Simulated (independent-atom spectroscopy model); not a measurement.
X-ray reflectivity of PbS / Bi₂Se₃ / BaTiO₃ / SrTiO₃

Simulated: specular X-ray reflectivity by Parratt recursion with Névot-Croce roughness and Henke factors; no beam divergence or background; θ is the grazing angle of incidence, not 2θ. Photon energy 6930.3 eV; layers from the top.

```
 layer  density (g/cm³)  thickness (nm)  roughness of its top (nm)
   PbS             6.57            3.67                       0.49
Bi₂Se₃             5.98            7.07                       0.36
BaTiO₃             5.14            22.4                       0.63
SrTiO₃             5.12       substrate                       0.74
```

(θ (°), log₁₀ R): (0.080, -0.02), (0.110, -0.03), (0.140, -0.04), (0.170, -0.05), (0.200, -0.07), (0.230, -0.08), (0.260, -0.10), (0.290, -0.13), (0.320, -0.18), (0.350, -0.30), (0.380, -0.51), (0.410, -0.79), (0.440, -0.97), (0.470, -1.16), (0.500, -1.41), (0.530, -1.56), (0.560, -1.64), (0.590, -1.77), (0.620, -1.92), (0.650, -1.97), (0.680, -1.98), (0.710, -2.06), (0.740, -2.18), (0.770, -2.27), (0.800, -2.31), (0.830, -2.36), (0.860, -2.48), (0.890, -2.63), (0.920, -2.72), (0.950, -2.76), (0.980, -2.83), (1.010, -2.94), (1.040, -3.06), (1.070, -3.10), (1.100, -3.10), (1.130, -3.14), (1.160, -3.24), (1.190, -3.33), (1.220, -3.37), (1.250, -3.40), (1.280, -3.46), (1.310, -3.59), (1.340, -3.72), (1.370, -3.77), (1.400, -3.80), (1.430, -3.87), (1.460, -3.98), (1.490, -4.05), (1.520, -4.05), (1.550, -4.03)

The reflectivity stays below one half from 0.35° on. Away from its ends the grid shows 1 minimum deeper than 0.02 in log₁₀ R, and log₁₀ R is -4.0 at 1.55°.
